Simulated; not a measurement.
According to plane-wave PAW LDA, Li in the hcp (Mg type) structure (P6_3/mmc) relaxes to a = 2.991 Å, c = 4.895 Å. Li has 12 nearest neighbours from 2.99 Å (anticuboctahedral).

Electronic character: metallic (no gap).

The first step of the workflow began from a Materials Project structure, measured or hypothetical; the Crystallography Open Database files this formula in space group No. 194, but the cells were not matched. It is not the phase usual at ambient conditions (space group No. 229). Symmetry was held in the LDA relaxation; its stability against distortions is not shown here. Axis ratios of metals converge slowly with the k-mesh, so a and c are less sure than the volume.

Potentials: the earlier of the program's two PAW sets. The files were generated under PBE; for other functionals the program regenerates the frozen cores, and for LDA and PBEsol the local potential too.
